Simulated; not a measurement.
Crystals of one structure type (rock salt) and one family of elements, relaxed and computed with PBEsol in a plane-wave PAW code.

```csv
crystal,V (Å³/atom),gap (eV)
LiCl,16.23,6.35
KF,18.68,6.15
LiI,25.70,4.31
CsF,26.41,5.39
KCl,30.42,?
KBr,35.13,4.34
KI,43.00,3.87
```

Fit a straight line to E_g against V and predict the withheld value.

Least squares on the 6 shown rows: E_g = -0.093 × V + (7.628), with a scatter of 0.43. For KCl this gives 4.80. The run itself gave 5.10, within the scatter.

All cells were relaxed under the symmetry of their starts (and spin orders); stability against distortions was not tested throughout. Spin–orbit coupling is left out wherever it is not named.

Potentials: the later of the program's two PAW sets.
